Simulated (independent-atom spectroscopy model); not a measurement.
## Sc₆Al₁₆Pd₇: ion backscattering

Material: Sc₆Al₁₆Pd₇, density 5.023 g/cm³ (from a DFT-relaxed cell). Simulated ion backscattering from a thin film (Rutherford cross sections with L'Ecuyer screening, mean atomic weights, no energy loss or resonances); ideal resolution, and atoms about as light as the ion give no peak.

Conditions: 2 MeV ⁷Li ions, scattering angle 120°.

| energy (keV) | assignment | relative intensity | kinematic factor | cross section (b/sr) |
| --- | --- | --- | --- | --- |
| 898 | Al | 17.1 | 0.4490 | 0.807 |
| 1247 | Sc | 17.6 | 0.6234 | 2.21 |
| 1641 | Pd | 100.0 | 0.8203 | 10.8 |
